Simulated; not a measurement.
Unnamed-code input:

Unnamed-code input:
```yaml
crystal:
  lattice:
    - [0.0, 3.4794691218, 3.4794691218]
    - [3.4794691218, 0.0, 3.4794691218]
    - [3.4794691218, 3.4794691218, 0.0]
  atoms:
    - { symbol: Mg, position: [0.5, 0.5, 0.5] }
    - { symbol: Mg, position: [0.75, 0.75, 0.75] }
    - { symbol: Cu, position: [0.125, 0.625, 0.125] }
    - { symbol: Cu, position: [0.125, 0.125, 0.125] }
    - { symbol: Cu, position: [0.625, 0.125, 0.125] }
    - { symbol: Cu, position: [0.125, 0.125, 0.625] }
kpoints:
  mp_grid: { grid: [10, 10, 10] }
  band_path:
    path:
      - [[0.0, 0.0, 0.0], [0.5, 0.0, 0.5], [0.625, 0.25, 0.625]]  # Γ-X-U
      - [[0.375, 0.375, 0.75], [0.0, 0.0, 0.0], [0.5, 0.5, 0.5], [0.5, 0.25, 0.75], [0.5, 0.0, 0.5]]  # K-Γ-L-W-X
    npoints: 18
hamiltonian:
  xc: r2scan
  pseudopotentials: { kind: paw }
scf:
  n_extra_bands: 12
  convergence: { dr2_threshold: 0.0000000001 }
  occupations: { method: gaussian, width: 0.1 }
checkpoint: { write: metal.run }
output:
  forces: true
  stress: true
  eigenvalues: true
  cutoff_correction: 700 eV
  dos:
    e_range: [-15.0, 12.0]
    de: 0.05
    nscf_kmesh: { grid: [16, 16, 16] }
    projected: { site_lists: { cell: [Cu, Mg] } }
```

Output (shortened):

```
Pseudopotentials: kind: paw
Pseudopotential: Mg, paw, valence charge 10
Pseudopotential: Cu, paw, valence charge 19
Functional definition: r2SCAN
Crystal: 6 atoms, lattice volume = 84.250 Å³
Basis set: ecut = 500 eV, 2109 PW (Γ), exchange–correlation on 144×144×144 points (64 copies of the dense FFT grid, shifted against one another)
Bands: 60, of which v1, the nominal top of the filled ones, is band 48 counted from 1 (47 counted from 0)
Symmetry: 48 space group operations
Space group: Fd-3m (ITA 227), of the structure as read, at distance tolerance 4.4e-5 Å
k-points: 47 of 1000
PAW frozen core: Mg, regenerated for the run's functional
PAW frozen core: Cu, regenerated for the run's functional
Initial wavefunctions: pseudopotential atomic-orbital guess
Eigensolver: davidson
Functional: x = r2scan, c = r2scan; τ floored in thin density (d = 2e-4 eV/Å³)
SCF iter   1: F=—  HF=-30378.633096 eV  |F-HF|=—  |Δ(HF+E_count)|=         —  Δρ=3.58e-2  dr2=6.93e-1  dr2_τ=6.03e-3  ethr=1.77e-3  ⟨swp⟩=5.4  Hψ=9789  notcnv=0  defer=76
all-band conjugate gradients solve this SCF's bands
preconditioner: auto → Kerker (q_TF=auto, 2.788 Å⁻¹)
SCF iter   2: F=—  HF=-30378.612567 eV  |F-HF|=—  |Δ(HF+E_count)|=   2.05e-2  Δρ=1.80e-2  dr2=1.18e-1  dr2_τ=5.19e-3  ethr=7.22e-4  ⟨swp⟩=2.1  Hψ=4638  notcnv=0  defer=230
SCF iter   3: F=—  HF=-30378.552038 eV  |F-HF|=—  |Δ(HF+E_count)|=   6.05e-2  Δρ=8.06e-3  dr2=5.76e-2  dr2_τ=1.85e-4  ethr=1.23e-4  ⟨swp⟩=2.0  Hψ=4982  notcnv=0  defer=230
SCF iter   4: F=—  HF=-30378.539797 eV  |F-HF|=—  |Δ(HF+E_count)|=   1.22e-2  Δρ=1.50e-3  dr2=5.19e-3  dr2_τ=2.65e-5  ethr=6.00e-5  ⟨swp⟩=1.0  Hψ=3247  notcnv=0  defer=226
SCF iter   5: F=—  HF=-30378.540165 eV  |F-HF|=—  |Δ(HF+E_count)|=   3.69e-4  Δρ=9.06e-4  dr2=1.17e-3  dr2_τ=5.94e-6  ethr=5.41e-6  ⟨swp⟩=2.0  Hψ=3646  notcnv=0  defer=226
SCF iter   6: F=—  HF=-30378.540050 eV  |F-HF|=—  |Δ(HF+E_count)|=   1.16e-4  Δρ=6.05e-4  dr2=4.23e-4  dr2_τ=7.76e-7  ethr=1.22e-6  ⟨swp⟩=2.0  Hψ=3692  notcnv=0  defer=226
SCF iter   7: F=—  HF=-30378.539998 eV  |F-HF|=—  |Δ(HF+E_count)|=   5.16e-5  Δρ=6.75e-5  dr2=5.56e-6  dr2_τ=5.17e-8  ethr=4.40e-7  ⟨swp⟩=2.0  Hψ=3635  notcnv=0  defer=226
SCF iter   8: F=—  HF=-30378.539977 eV  |F-HF|=—  |Δ(HF+E_count)|=   2.08e-5  Δρ=1.81e-5  dr2=2.93e-7  dr2_τ=4.86e-9  ethr=5.79e-9  ⟨swp⟩=2.0  Hψ=4667  notcnv=0  defer=226
SCF iter  11: F=-30378.539977 eV  HF=-30378.539977 eV  |F-HF|=2.18e-11  |Δ(HF+E_count)|=  1.24e-10  Δρ=2.29e-7  dr2=2.13e-11  dr2_τ=2.96e-13  ethr=1.00e-12  ⟨swp⟩=9.3  Hψ=13336  notcnv=0
SCF 1 converged in 11 iterations: F = -30378.539977 eV  dr2 = 2.13e-11
NSCF: frozen V_eff on 110 k-points
NSCF: frozen V_eff on 145 k-points
SCF converged after 11 iterations
Free energy (F): -30378.539977 eV
Harris-Foulkes:  -30378.539977 eV  (|F-HF|=2.18e-11)
Internal energy: -30378.528099 eV  (E = F + TS)
E sigma→0 (E₀):  -30378.534038 eV
Entropy (-TS):   -0.011879 eV (-1.980 meV/atom)
Estimated correction to a cutoff of 700 eV: -0.007082 eV
Fermi energy:    12.493047 eV
--- Per-component energies (eV) ---
  E_band       = -2465.959792
  E_kinetic    = 1350.845213
  E_local      = -22206.918088  (includes V_loc(G=0)·N_el)
  E_nonlocal   = 1763.497923
  E_hartree    = 9601.265310
  E_xc         = -390.554507
  E_vxc        = -581.000286  (∫ρ·V_xc dr)
  E_paw        = -7297.486137  (= ΣΔE_a)
  E_vpaw       = -2037.376588  (= ΣTr[D̂ρ^β])
  E_aug_tail   = 0.000630  (compensation charges beyond the density's cutoff)
  E_vtau       = 42.460154  (kinetic-family band-sum trace: ∫τ·v_τ [+ j·A + Jᵃ·Aᵃ] dr)
  E_ewald      = -13197.921594
  E_core_change = -1.256848  (= ΣΔE_core)
  E_smearing   = -0.011879  (= −TS)
  E_closure    = 0.000000  (closes the sum)
  Σ components = -30378.539977   (vs F -30378.539977, Δ=0.00e0)
  [band-id]    e_kinetic+e_local+e_nonlocal+2·e_hartree+e_vxc+e_vpaw+e_augmentation_tail+e_vtau = -2465.960423   (vs E_band -2465.959792, Δ=-6.31e-4)
--- Forces (eV/Å), atoms counted from 1 ---
  atom   1  Mg     0.00000000     0.00000000     0.00000000
  atom   2  Mg     0.00000000     0.00000000     0.00000000
  atom   3  Cu     0.00000000     0.00000000     0.00000000
  atom   4  Cu     0.00000000     0.00000000     0.00000000
  atom   5  Cu     0.00000000     0.00000000     0.00000000
  atom   6  Cu     0.00000000     0.00000000     0.00000000
  max |Σ_I F_I| component: 1.27e-17 eV/Å
--- Stress (GPa, compression-positive) ---
       -0.000371       0.000000       0.000000
        0.000000      -0.000371       0.000000
        0.000000       0.000000      -0.000371
  P = ⅓ Tr σ = -0.0004 GPa (-0.004 kbar)
  The stress holds the Pulay correction. Without it, at fixed plane waves, as pw.x and ABINIT print it: P = -0.0732 GPa
  The stress includes an estimate of the error left by incomplete SCF convergence (largest component 0.0001 GPa).
--- Band table (eV; the first three rows and the last of 47) ---
  k-point 0: bands = ["-104.1132", "-104.0973", "-104.0973", "-104.0973", "-66.0337", "-66.0292", "-59.9951", "-59.9553", "-59.9553", "-59.9553", "-59.9435", "-59.9435", "-59.8951", "-59.8951", "-59.8951", "-59.8530", "-59.8530", "-59.8530", "-31.1430", "-31.1430", "-31.1430", "-31.1250", "-31.1250", "-31.1250", "3.3181", "7.2707", "8.0437", "8.0437", "8.0437", "8.3672", "8.3672", "8.3672", "8.6837", "8.6837", "10.0263", "10.0263", "10.0263", "10.1218", "10.1218", "10.1529", "10.1529", "10.1529", "10.9225", "10.9225", "10.9225", "12.3880", "12.5276", "12.5276", "12.5276", "15.4940", "15.4940", "15.6221", "15.6221", "15.6221", "17.1093", "19.1780", "19.1780", "19.1780", "19.6684", "28.8017"]
  k-point 1: bands = ["-104.1129", "-104.0976", "-104.0973", "-104.0973", "-66.0336", "-66.0292", "-59.9929", "-59.9546", "-59.9544", "-59.9544", "-59.9429", "-59.9429", "-59.8961", "-59.8961", "-59.8951", "-59.8559", "-59.8534", "-59.8534", "-31.1432", "-31.1432", "-31.1429", "-31.1252", "-31.1249", "-31.1249", "3.4183", "7.3004", "8.0430", "8.0684", "8.0684", "8.3299", "8.4028", "8.4028", "8.6977", "8.6977", "9.9937", "9.9937", "10.0241", "10.0589", "10.0888", "10.0888", "10.1431", "10.1431", "10.7970", "10.7970", "10.9225", "11.7930", "12.4466", "12.6319", "12.6319", "15.1624", "15.1624", "15.8866", "15.8866", "16.1201", "17.4866", "18.7436", "19.6182", "19.6182", "20.5044", "27.2448"]
  k-point 2: bands = ["-104.1121", "-104.0984", "-104.0973", "-104.0973", "-66.0334", "-66.0295", "-59.9870", "-59.9522", "-59.9522", "-59.9520", "-59.9409", "-59.9409", "-59.8993", "-59.8993", "-59.8950", "-59.8645", "-59.8545", "-59.8545", "-31.1436", "-31.1436", "-31.1427", "-31.1255", "-31.1244", "-31.1244", "3.7156", "7.3644", "8.0333", "8.1372", "8.1372", "8.2100", "8.5023", "8.5023", "8.7463", "8.7463", "9.8075", "9.8496", "9.8496", "10.0183", "10.0242", "10.0242", "10.1257", "10.1257", "10.5415", "10.5415", "10.6415", "10.9225", "12.4602", "12.8092", "12.8092", "14.7122", "14.7122", "16.3698", "16.3698", "16.4356", "18.2138", "19.3735", "20.7187", "20.7187", "21.7728", "25.1999"]
  k-point 46: bands = ["-104.1052", "-104.1052", "-104.0973", "-104.0973", "-66.0314", "-66.0314", "-59.9502", "-59.9502", "-59.9400", "-59.9400", "-59.9217", "-59.9217", "-59.9184", "-59.9184", "-59.9024", "-59.9024", "-59.8637", "-59.8637", "-31.1464", "-31.1464", "-31.1341", "-31.1341", "-31.1218", "-31.1218", "6.6704", "6.6704", "7.5196", "7.5196", "8.6468", "8.6468", "8.6978", "8.6978", "8.7635", "8.7635", "9.1741", "9.1741", "9.2383", "9.2383", "9.5689", "9.5689", "9.8045", "9.8045", "10.0058", "10.0058", "10.3436", "10.3436", "10.8530", "10.8530", "14.2301", "14.2301", "16.5607", "16.5607", "20.7613", "20.7613", "21.2816", "21.2816", "22.1723", "22.1723", "22.7339", "22.7339"]
  band table: 60 of 60 bands, residual norms ≤ 1.0e-3 eV
```

Cost: roughly 80 core-seconds on shared cores.

The first step of the workflow began from a Materials Project structure, measured or hypothetical; the Crystallography Open Database files this formula in space group No. 227, but the cells were not matched. Whether it is the stable phase at ambient conditions was not checked. Symmetry was held in the r²SCAN relaxation; whether a distortion lowers the energy is not shown. The run is not spin-polarised.

Potentials: the later of the program's two PAW sets.

The unnamed code is a plane-wave DFT program.
